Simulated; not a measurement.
Sc₂NO₂:
```yaml
crystal:
  lattice:
    - [3.23669, 0.00000, 0.00000]
    - [-1.61834, 2.80305, 0.00000]
    - [0.00000, 0.00000, 35.00000]
  atoms:
    - { symbol: O, position: [0.33333, 0.66667, 0.43738] }
    - { symbol: Sc, position: [0.66667, 0.33333, 0.45824] }
    - { symbol: N, position: [0.00000, 0.00000, 0.49957] }
    - { symbol: Sc, position: [0.33333, 0.66667, 0.53762] }
    - { symbol: O, position: [0.00000, 0.00000, 0.56262] }
```
The run is spin-polarised; directions of the spins, atom by atom: 0 0 ↑ 0 ↑.
The layer is periodic in x and y and isolated along z.

In-plane strain on the r²SCAN+D4-relaxed layer, atoms relaxed; DFT-r²SCAN+D4 with PAW potentials. Band edges on the k-mesh, from the upper vacuum level. Strained cells keep their symmetry and size, so buckling under compression is not allowed; words on stability below refer to the unstrained layer.

| strain x / y (%) | ΔE (meV/atom) | tension xx (N/m) | tension yy (N/m) | thickness (Å) | VBM (eV) | CBM (eV) |
|---|---|---|---|---|---|---|
| -4 / -4 | 56.7 | -13.39 | -13.39 | 4.53 | -7.11 | -6.40 |
| -2 / -2 | (withheld) | (withheld) | (withheld) | (withheld) | (withheld) | (withheld) |
| -1 / 0 | 1.1 | -2.02 | -1.00 | 4.40 | -6.87 | -5.73 |
| 0 / 0 | 0.0 | 0.00 | 0.00 | 4.38 | -6.85 | -5.65 |
| 1 / 0 | (withheld) | (withheld) | (withheld) | (withheld) | (withheld) | (withheld) |
| 2 / 2 | 13.0 | 5.53 | 5.53 | 4.32 | -6.73 | -5.33 |
| 4 / 4 | 50.3 | 10.32 | 10.32 | 4.26 | -6.55 | -5.05 |

Fill in the missing entries.


- 1 / 0, ΔE (meV/atom): 1.1
- 1 / 0, tension xx (N/m): 1.91
- 1 / 0, tension yy (N/m): 0.99
- 1 / 0, thickness (Å): 4.37
- 1 / 0, VBM (eV): -6.81
- 1 / 0, CBM (eV): -5.56
- -2 / -2, ΔE (meV/atom): 13.8
- -2 / -2, tension xx (N/m): -6.31
- -2 / -2, tension yy (N/m): -6.31
- -2 / -2, thickness (Å): 4.45
- -2 / -2, VBM (eV): -6.98
- -2 / -2, CBM (eV): -6.00

Space group P3m1 (M2XT2 MXene (mixed sites)-type). The layer was typed in or built on a layer type; whether it exists free-standing was not checked. The cell was relaxed with r²SCAN+D4 under the symmetry of its start; whether a distortion lowers the energy is not shown. Spin order of the final state: ferromagnetic. Another collinear order, in a doubled cell on a coarser mesh, came out a fraction of a meV per atom lower, so the two are nearly degenerate and the ferromagnet is probably not the ground state. Other orbital occupations within this spin state were not tried. No Hubbard U is applied.

Potentials: the later of the program's two PAW sets.

Edges and masses are those of Kohn–Sham bands, whose gap is no quasiparticle gap.
